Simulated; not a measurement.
ZnSe:
```
ZnSe
1.0
    0.00000     2.83300     2.83300
    2.83300     0.00000     2.83300
    2.83300     2.83300     0.00000
Zn Se
1 1
Cartesian
  0.00000   0.00000   0.00000
  1.41650   1.41650   1.41650
```

Relaxed with r²SCAN.

Give charges and volumes of the independent atoms from Bader basins, the unnamed program at the r²SCAN level (PAW).



```tsv
atom	Bader charge (e)	Bader volume (Å³)
Zn1	+0.84	14.6
Se2	-0.84	30.8
```

Space group F-43m (zinc blende). The r²SCAN relaxation kept the symmetry of its start; phonons on a q-mesh show no instability.

Potentials: the earlier of the program's two PAW sets. The files were generated under PBE; for other functionals the program regenerates the frozen cores, and for LDA and PBEsol the local potential too.
